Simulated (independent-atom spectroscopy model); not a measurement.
**X-ray fluorescence of Li₃Mn₄O₈**

Material: Li₃Mn₄O₈, density 4.022 g/cm³ (from a DFT-relaxed cell). Calculated with the Sherman equation for a thick sample under monochromatic light: primary fluorescence only, ideal detector. Only a fixed set of main lines is modelled (Kα, Kβ; from Sc Lℓ, Lη, Lα, Lβ1-4,6,15, Lγ1-3; from Gd Mα and Mβ, which are rough), and Siegbahn partners within 80 eV are merged at their weighted mean. Lines under 1 keV or 0.3 % are left out.

Input settings:

```yaml
task: "xrf"
elements: ["Li", "Mn", "O"]
counts: [3, 4, 8]
density: 4.022   # g/cm^3
photon_energy: 30.0   # keV
incidence_angle: 45   # deg
take_off_angle: 45   # deg
```

Conditions: 30 keV photons, incidence 45°, take-off 45° from the surface.

```csv
energy (keV),assignment,relative intensity,depth (μm)
5.895,"Mn Kα1,2",100.0,29
6.490,"Mn Kβ1,3",17.1,37
```

The depth is the 1/e sampling depth of each line in this geometry.

No peak is listed for Li, O: its lines are not excited, lie outside the range or fall under the cut.
